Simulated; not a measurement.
Relaxed candidate structures of Co, calculated with spin polarisation allowed (parallel starting moments):

**A**
```
CELL_PARAMETERS angstrom
     -2.89004     2.89004     2.89004
      2.89004    -2.89004     2.89004
      2.89004     2.89004    -2.89004
ATOMIC_POSITIONS crystal
  Co 0.25000 0.25000 0.25000
  Co 0.50000 0.00000 0.25000
  Co 0.00000 0.25000 0.50000
  Co 0.25000 0.50000 0.00000
  Co 0.75000 0.75000 0.75000
  Co 0.50000 0.00000 0.75000
  Co 0.00000 0.75000 0.50000
  Co 0.75000 0.50000 0.00000
```

**B**
```cif
data_Co8
_chemical_formula_sum 'Co8'
_space_group_name_H-M_alt 'P 1'
_space_group_IT_number 1
_cell_length_a 4.39724
_cell_length_b 4.39724
_cell_length_c 4.39724
_cell_angle_alpha 90.000
_cell_angle_beta 90.000
_cell_angle_gamma 90.000
loop_
_space_group_symop_operation_xyz
  'x, y, z'
loop_
_atom_site_label
_atom_site_type_symbol
_atom_site_fract_x
_atom_site_fract_y
_atom_site_fract_z
_atom_site_occupancy
Co1 Co 0.25000 0.00000 0.50000 1
Co2 Co 0.75000 0.00000 0.50000 1
Co3 Co 0.00000 0.50000 0.25000 1
Co4 Co 0.00000 0.50000 0.75000 1
Co5 Co 0.50000 0.25000 0.00000 1
Co6 Co 0.50000 0.75000 0.00000 1
Co7 Co 0.00000 0.00000 0.00000 1
Co8 Co 0.50000 0.50000 0.50000 1
```

**C**
```xyz
2
Lattice="3.4132 0.0000 0.0000 -1.7066 2.9559 0.0000 0.0000 0.0000 2.4600" Properties=species:S:1:pos:R:3 pbc="T T T"
Co     1.7066     0.9853     0.6150
Co     0.0000     1.9706     1.8450
```

Question: Order them by energy per atom (lowest first) at the level PBEsol (plane waves to 420 eV, PAW, scalar-relativistic).

Answer: B (reference), C (+0.48 eV/atom), A (+0.93 eV/atom)

Question: Which candidates keep a magnetic moment?

Answer: A: no moment; B: ferromagnetic, net 1.66 μB/atom; C: ferromagnetic, net 1.64 μB/atom.

The lowest structure calculated, P6₃/mmc, hP2, hcp (Mg type), ferromagnetic, is not among these; it lies 0.11 eV/atom below the lowest of them. 1 run with a doubtful electronic state, a coarser numerical grid, an end not at rest or a source that can't be used is left out. Each run could gain symmetry but not lose that of its start, so entries can be saddle points. All of these are generated cells (placed on structure types, drawn at random, substituted or restacked) that were not matched to a known phase here. Each structure is listed in the lowest spin state found for it. Static energies at zero pressure. Spin states reached: non-magnetic, ferromagnetic; non-magnetic ones ran without spin or lost their moments; spin orders were not searched systematically.
